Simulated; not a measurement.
### Question
Each is relaxed and computed with plane-wave PAW PBE. Which is the only metal?
(A) GaN, P6_3mc (Ga on 2a, Ga on 2b, N on 2a, N on 2b)
(B) AlAs, zinc blende
(C) GaAs, P6_222 (Ga on 3d, As on 3c)
(D) BAs, Pm-3n (B on 6c, As on 6d)

### Answer
C, GaAs, P6_222 (Ga on 3d, As on 3c). GaAs: metal; AlAs: gap 1.50 eV (indirect); GaN: gap 1.62 eV (direct); BAs: gap 0.57 eV (indirect). Typed or built starts, not in the databases checked: GaAs, P6_222 (Ga on 3d, As on 3c); BAs, Pm-3n (B on 6c, As on 6d). Not the usual ambient phase: GaAs, P6_222 (Ga on 3d, As on 3c); GaN, P6_3mc (Ga on 2a, Ga on 2b, N on 2a, N on 2b); BAs, Pm-3n (B on 6c, As on 6d). All cells were relaxed under the symmetry of their starts (and spin orders); stability against distortions was not tested throughout. Spin–orbit coupling is left out wherever it is not named.

Potentials: the later of the program's two PAW sets.
